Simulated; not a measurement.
AgBr (rock salt, space group No. 225) under volume change, DFT-PBEsol with PAW potentials, scaled uniformly.

| V (Å³/atom) | E − E(relaxed) (meV/atom) | P (GPa) | gap on the k-mesh (eV) |
|---|---|---|---|
| 20.782 | 36.9 | 6.35 | 0.52 |
| 21.467 | 15.3 | 3.82 | 0.51 |
| 22.152 | 3.6 | 1.73 | 0.50 |
| 22.838 | 0.0 | 0.00 | 0.50 |
| 23.523 | 3.2 | -1.43 | 0.50 |
| 24.208 | 11.9 | -2.61 | 0.51 |
| 24.893 | 25.2 | -3.58 | 0.52 |

### Question
What does a third-order Birch–Murnaghan fit give for V₀, B₀ and B′?

### Answer
V₀ = 22.84 Å³/atom, B₀ = 52.3 GPa, B′ = 5.4.

Space group Fm-3m (rock salt). Symmetry was held in the PBEsol relaxation. The run is not spin-polarised. Scalar-relativistic: spin–orbit coupling is off unless named, which matters more the heavier the elements.

Potentials: the later of the program's two PAW sets.
